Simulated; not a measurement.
The relaxed structure here is a generated cell of Y3Ge: the first start was made by placing the elements on the sites of a structure type, and the end was not matched to a known phase here, so it may be hypothetical.

A relaxed structure of Y₃Ge. Calculation: r2SCAN (plane waves to 500 eV, PAW, scalar-relativistic).

```
CELL_PARAMETERS angstrom
      6.80932     0.00000     0.00000
     -3.40466     5.89705     0.00000
      0.00000     0.00000     6.34927
ATOMIC_POSITIONS crystal
  Y  0.31369 0.00000 0.00000
  Y  0.31369 0.31369 0.50000
  Y  0.00000 0.31369 0.00000
  Y  0.68631 0.00000 0.50000
  Y  0.68631 0.68631 0.00000
  Y  0.00000 0.68631 0.50000
  Ge 0.33333 0.66667 0.25000
  Ge 0.66667 0.33333 0.75000
```

Find the space group and the Wyckoff positions (tolerance 0.01 Å).

Space group P6₃22 (No. 182); a = 6.8093 Å, b = 6.8093 Å, c = 6.3493 Å, α = 90.00°, β = 90.00°, γ = 120.00°

```csv
atom,site,symmetry,x,y,z
Y,6g,.2.,0.0000,0.3137,0.0000
Ge,2c,3.2,0.3333,0.6667,0.2500
```

This is the AFLOW prototype AB3_hP8_182_c_g (as in Fe3C).

Give the shortest distances between elements (the closest pairs, up to four, under 3.6 Å).

Ge–Y 2.83 Å.

Volume per atom: 31.87 Å³
Band gap: no gap (metallic)
Density of states at the Fermi level: about 0.97 states/eV/atom (0.05 eV Fermi–Dirac broadening, 8×8×8 k-mesh)

No spin polarisation in the result.

The run could not lose the symmetry of its start, so the end can be a saddle point.
